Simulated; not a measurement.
### Question
Each is relaxed and computed with plane-wave PAW r²SCAN. Which is the only metal?
A. SiGe, CsCl type
B. CsGeI3, R3m (Cs on 3a, Ge on 3a, I on 9b)
C. GaGeTe, R-3m (Ga on 6c, Ge on 6c, Te on 6c)
D. BaAlGeH, P3m1 (Ba on 1b, Al on 1a, Ge on 1c, H on 1a)

### Answer
A, SiGe, CsCl type. SiGe: metal; GaGeTe: gap 0.60 eV (direct); CsGeI3: gap 1.10 eV (direct); BaAlGeH: gap 1.02 eV (indirect). Constructed cells (a structure type filled with these elements, in neither database checked): SiGe, CsCl type. Standing as an ambient phase not checked: GaGeTe, R-3m (Ga on 6c, Ge on 6c, Te on 6c); CsGeI3, R3m (Cs on 3a, Ge on 3a, I on 9b); BaAlGeH, P3m1 (Ba on 1b, Al on 1a, Ge on 1c, H on 1a). Weakly bound layers, chains or molecules computed without a dispersion correction, so cells and soft constants are ill determined, and so is the gap, which depends on the layer spacing: GaGeTe, R-3m (Ga on 6c, Ge on 6c, Te on 6c). All cells were relaxed under the symmetry of their starts (and spin orders); stability against distortions was not tested throughout. Scalar-relativistic: spin–orbit coupling is off unless named, which matters more the heavier the elements.

Potentials: the later of the program's two PAW sets.
